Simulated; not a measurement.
CaCd₂Sb₂ in space group P-3m1 (No. 164; Ca on 1a, Cd on 2d, Sb on 2d), r²SCAN (plane waves, PAW). The conduction-band minimum lies on the Γ–A line, 36 % of the way from Γ, with 2 equivalent valleys. Second derivatives d²E/dk² of the lowest band at one valley (eV·Å²), along Cartesian directions:

```tsv
direction	d²E/dk²
[100]	87.78
[010]	87.78
[001]	8.728
[110]	87.78
[101]	48.37
[011]	48.36
```

Question: Find the principal effective masses, the density-of-states mass and the conductivity mass.

Answer: Off-diagonal terms follow from H_xy = H[110] − (H_xx + H_yy)/2, and m*/mₑ = 7.620 eV·Å² over each eigenvalue: 0.087, 0.087, 0.87. One valley's DOS mass (m₁m₂m₃)^(1/3) = 0.19, conductivity mass 3/(Σ 1/mᵢ) = 0.12 mₑ.

Question: What effective density of states Nc follows at 300 K for parabolic valleys?

Answer: Nc = 2.509e19 × 2 × (0.19)^(3/2) ≈ 4.2e18 cm⁻³.

The workflow started from a Materials Project entry (that database holds measured and hypothetical structures alike); the Crystallography Open Database files this formula in space group No. 164, but the cells were not matched. Its standing as an ambient phase is unchecked. The cell was relaxed with r²SCAN under the symmetry of its start; whether a distortion lowers the energy is not shown. Spin–orbit coupling is left out wherever it is not named.

Potentials: the later of the program's two PAW sets.

Edges and masses are those of Kohn–Sham bands, whose gap is no quasiparticle gap.
